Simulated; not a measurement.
N started on a Si site next to a Si vacancy in 4H-SiC, 95 atoms, charge −1

Level of theory: DFT, PBEsol, PAW, plane waves.

Command:

```sh
dft run in.yaml --threads 2 --pin off --max-ram 30400MiB --runs-dir r --events-out ev --progress --plain --backend cuda --devices 0, --max-vram 18GiB
```

The input less its lattice and atoms:

```yaml
crystal:
  symmetry: { detect: false }
kpoints:
  mp_grid: { grid: [1, 1, 1], shift: [0.25, 0.25, 0.25] }
hamiltonian:
  xc: pbesol
total_charge: -1
scf:
  occupations: { method: fermi_dirac, width: 0.01 }
relax:
  f_tol: 0.03
  max_steps: 80
  escape_saddle: false
  adjacent_minimum: "off"
output:
  forces: true
  eigenvalues: true
  populations: true
  charged_corrections: { epsilon: 9.7 }
```

Start:

```xyz
95
Lattice="9.2342 0.0000 0.0000 0.0000 10.6627 0.0000 0.0000 0.0000 10.0759" Properties=species:S:1:pos:R:3 pbc="T T T"
Si    9.2184    0.0212    5.0427
Si    3.0884    0.0248    5.0529
Si    0.0166    5.3327    5.0548
Si    6.1634   10.6376    5.0416
Si    4.5829    2.6595    5.0303
Si    1.5134    8.0052    5.0306
Si    7.6997    2.6868    5.0073
Si    6.1541    5.3320    5.0261
Si    4.6219    8.0064    5.0701
Si    7.7305    8.0236    5.0453
Si    9.2146    1.7930    2.4980
Si    3.0904    1.7739    2.4941
Si    1.5351    4.4721    2.5180
Si    9.2298    7.1076    2.5298
Si    6.1602    1.7831    2.5427
Si    4.6098    4.4622    2.5240
Si    3.0947    7.1128    2.5472
Si    1.5339    9.7971    2.5171
Si    7.7075    4.4394    2.5173
Si    6.1588    7.1145    2.5312
Si    4.6255    9.7772    2.5369
Si    7.6910    9.7655    2.5210
Si    1.5619    0.8884    7.5242
Si    9.2304    3.5924    7.5499
Si    4.6310    0.8870    7.5420
Si    3.1096    3.5400    7.5479
Si    1.5569    6.2213    7.5804
Si    0.0097    8.8796    7.5767
Si    7.7055    0.8828    7.5482
Si    6.1795    3.5303    7.5161
Si    4.6264    6.2158    7.5664
Si    3.1049    8.9104    7.5553
Si    7.6900    6.1976    7.5817
Si    6.1499    8.8589    7.5680
Si    0.0532    0.0421    0.0259
Si    3.0666   10.6467   10.0420
Si    1.5348    2.6725    0.0130
Si    0.0125    5.3489   10.0624
Si    6.1686    0.0070    0.0292
Si    4.6269    2.6792    0.0221
Si    3.0599    5.3257   10.0643
Si    1.5528    7.9846   10.0674
Si    7.7156    2.6457   10.0568
Si    6.1654    5.3039    0.0180
Si    4.6142    7.9807    0.0208
Si    7.7068    7.9887   10.0386
N     3.0825    5.3496    5.0535
C     9.2149   10.6627    1.8548
C     3.1014   10.6273    1.9065
C     1.5366    2.6642    1.8732
C     9.2222    5.3297    1.8941
C     6.1901   10.6452    1.8912
C     4.5810    2.6875    1.8930
C     3.1097    5.3413    1.8876
C     1.5179    7.9943    1.8968
C     7.6936    2.6528    1.8997
C     6.1256    5.3523    1.8725
C     4.6508    7.9825    1.8814
C     7.6821    8.0004    1.8722
C     9.2187   10.6542    6.9122
C     3.0667   10.6490    6.9307
C     1.5532    2.6707    6.9404
C     9.2044    5.3062    6.9385
C     6.1401    0.0115    6.8995
C     4.5875    2.6996    6.9375
C     3.0670    5.3252    6.9395
C     1.5526    7.9814    6.9071
C     7.6641    2.6774    6.9180
C     6.1782    5.3270    6.9166
C     4.6226    8.0229    6.9471
C     7.6743    8.0535    6.9496
C     0.0191    1.7829    4.4261
C     3.0918    1.8187    4.4168
C     1.5449    4.4535    4.4214
C     9.2163    7.1210    4.4106
C     6.1919    1.7767    4.4423
C     4.6111    4.4559    4.4125
C     3.0903    7.1261    4.4507
C     1.5406    9.7318    4.3794
C     7.6944    4.4288    4.4033
C     6.1705    7.1038    4.4178
C     4.6142    9.7525    4.4053
C     7.6999    9.7767    4.4231
C     1.5441    0.8513    9.4669
C     0.0028    3.5769    9.4742
C     4.5898    0.8596    9.4368
C     3.0885    3.5292    9.4293
C     1.5063    6.2195    9.4594
C     0.0067    8.8904    9.4806
C     7.7093    0.9049    9.4588
C     6.1495    3.5805    9.4801
C     4.6350    6.1812    9.4134
C     3.0939    8.9078    9.4551
C     7.7073    6.2179    9.4244
C     6.1561    8.8945    9.4569
```

Steps:

```json
{"step": "start", "energy less the first (eV)": "0.000", "largest force component (eV/Å)": "2.057"}
{"step": "1", "energy less the first (eV)": "-2.138", "largest force component (eV/Å)": "1.792"}
{"step": "2", "energy less the first (eV)": "-3.398", "largest force component (eV/Å)": "0.425"}
{"step": "3", "energy less the first (eV)": "-3.454", "largest force component (eV/Å)": "0.210"}
{"step": "4", "energy less the first (eV)": "-3.461", "largest force component (eV/Å)": "0.100"}
{"step": "5", "energy less the first (eV)": "-3.462", "largest force component (eV/Å)": "0.065"}
{"step": "6", "energy less the first (eV)": "-3.463", "largest force component (eV/Å)": "0.026"}
{"step": "7", "energy less the first (eV)": "-3.463", "largest force component (eV/Å)": "0.026"}
```

End:

```xyz
95
Lattice="9.2342 0.0000 0.0000 0.0000 10.6627 0.0000 0.0000 0.0000 10.0759" Properties=species:S:1:pos:R:3 pbc="T T T"
Si    0.0042   10.6616    5.0471
Si    3.0642    0.0091    5.0362
Si    0.1108    5.3218    5.0635
Si    6.1335    0.0200    5.0395
Si    4.5162    2.7073    5.0478
Si    1.5461    7.9576    5.0524
Si    7.7363    2.6611    5.0560
Si    6.1607    5.3461    5.0507
Si    4.6428    7.9678    5.0562
Si    7.6970    8.0018    5.0523
Si    0.0141    1.7798    2.5507
Si    3.0797    1.7769    2.5234
Si    1.6250    4.4565    2.6021
Si    0.0110    7.0989    2.5419
Si    6.1458    1.7969    2.5302
Si    4.5893    4.4661    2.5247
Si    3.0899    7.0702    2.5338
Si    1.5442    9.7694    2.5178
Si    7.7214    4.4331    2.5227
Si    6.1690    7.1088    2.5267
Si    4.6106    9.7773    2.5260
Si    7.6980    9.7847    2.5376
Si    1.5214    0.9179    7.5393
Si    0.0045    3.5385    7.5525
Si    4.5992    0.8971    7.5557
Si    3.0194    3.5398    7.4467
Si    1.5385    6.2161    7.5030
Si    9.2320    8.8882    7.5691
Si    7.6918    0.8926    7.5595
Si    6.1437    3.5481    7.5524
Si    4.6179    6.2181    7.4938
Si    3.0769    8.8945    7.5559
Si    7.7035    6.2187    7.5703
Si    6.1594    8.8963    7.5675
Si    0.0062   10.6618    0.0109
Si    3.0697    0.0025   10.0752
Si    1.5339    2.6821   10.0551
Si    0.0150    5.3198    0.0151
Si    6.1521    0.0108    0.0114
Si    4.6048    2.6905   10.0596
Si    3.0865    5.3262   10.0482
Si    1.5516    7.9846   10.0746
Si    7.6925    2.6690    0.0068
Si    6.1534    5.3227   10.0738
Si    4.6143    7.9903   10.0706
Si    7.7004    7.9970    0.0151
N     3.0767    5.3650    5.0165
C     0.0061   10.6579    1.8920
C     3.0777   10.6549    1.8775
C     1.5489    2.6870    1.8999
C     0.0387    5.3232    1.9194
C     6.1525    0.0083    1.9016
C     4.6112    2.6925    1.8806
C     3.0997    5.3403    1.8453
C     1.5562    7.9786    1.9019
C     7.6958    2.6651    1.8868
C     6.1615    5.3284    1.9059
C     4.6203    7.9866    1.8984
C     7.7059    7.9991    1.9027
C     9.2239   10.6499    6.9386
C     3.0659    0.0012    6.9283
C     1.4937    2.6578    7.0273
C     9.2290    5.3307    6.9381
C     6.1435    0.0080    6.9323
C     4.5983    2.6716    6.9229
C     3.0787    5.3449    6.6824
C     1.5380    8.0005    6.9311
C     7.6780    2.6681    6.9382
C     6.1670    5.3304    6.9265
C     4.6248    8.0051    6.9327
C     7.6919    7.9957    6.9435
C     9.1075    1.6856    4.3808
C     3.2208    1.6856    4.3295
C     1.8150    4.7331    4.4575
C     9.2319    7.1125    4.4347
C     6.1220    1.8300    4.4239
C     4.4450    4.5688    4.4763
C     3.1131    6.9545    4.4816
C     1.5533    9.7323    4.4134
C     7.7373    4.4392    4.4186
C     6.1752    7.1002    4.4206
C     4.6058    9.7335    4.4213
C     7.6691    9.7630    4.4311
C     1.5366    0.8828    9.4646
C     9.2109    3.5648    9.4616
C     4.6111    0.8986    9.4554
C     3.0791    3.5831    9.3972
C     1.5594    6.2088    9.4137
C     0.0073    8.8764    9.4642
C     7.6950    0.8863    9.4579
C     6.1544    3.5552    9.4431
C     4.6110    6.2123    9.4060
C     3.0825    8.8834    9.4487
C     7.7004    6.2183    9.4717
C     6.1574    8.8885    9.4657
```

The run converged.

Time: 62 s of wall time on one NVIDIA H100 with 2 processor threads, on a host shared with other runs; peak host memory 1.4 GiB.

Question: How much energy did the relaxation gain, and which atom moved most?

Answer: 3.46 eV in 7 steps, from a start with small random displacements; atom 74 (C) moved 0.39 Å, the median atom 0.04 Å (drift of the whole cell removed).

The run had no spin, and a state with a moment may lie lower. The one k point has no symmetry partners, which can distort the end along one axis.
